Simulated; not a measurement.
Consider the following.

hypothetical Ge (space group Pm-3n)

```cif
data_Ge8
_chemical_formula_sum 'Ge8'
_space_group_name_H-M_alt 'P 1'
_space_group_IT_number 1
_cell_length_a 5.32261
_cell_length_b 5.32261
_cell_length_c 5.32261
_cell_angle_alpha 90.000
_cell_angle_beta 90.000
_cell_angle_gamma 90.000
loop_
_space_group_symop_operation_xyz
  'x, y, z'
loop_
_atom_site_label
_atom_site_type_symbol
_atom_site_fract_x
_atom_site_fract_y
_atom_site_fract_z
_atom_site_occupancy
Ge1 Ge 0.25000 0.00000 0.50000 1
Ge2 Ge 0.75000 0.00000 0.50000 1
Ge3 Ge 0.00000 0.50000 0.25000 1
Ge4 Ge 0.00000 0.50000 0.75000 1
Ge5 Ge 0.50000 0.25000 0.00000 1
Ge6 Ge 0.50000 0.75000 0.00000 1
Ge7 Ge 0.00000 0.00000 0.00000 1
Ge8 Ge 0.50000 0.50000 0.50000 1
```

E(V) scan at fixed shape, V₀ the volume above. Symmetry pins the atoms to their sites.

Calculation: PBEsol (plane waves to 420 eV, PAW, scalar-relativistic). k mesh 9×9×9 (Γ-centred), Fermi-Dirac smearing 0.05 eV. E stands for the smeared free energy. Stress and pressure are positive under compression. Ge was placed on the given prototype; in this space group it isn't among the measured cells at hand, so it is a hypothetical phase, unless it forms under other conditions; the measured ambient cells at hand have space group No. 227. Ge was relaxed with its symmetry unable to fall. The zero of ΔE is the relaxed starting cell.

The scan covers V/V₀ from 0.900 to 1.100 in 9 points.

**Question.** What bulk modulus B₀ follows from a third-order Birch-Murnaghan fit?

**Answer.** 71.2 GPa.

**Question.** What is the fitted pressure derivative B₀′?

**Answer.** 4.2.

(A scan under strain: stresses follow from slopes of the energy per volume, elastic moduli from its curvatures.)
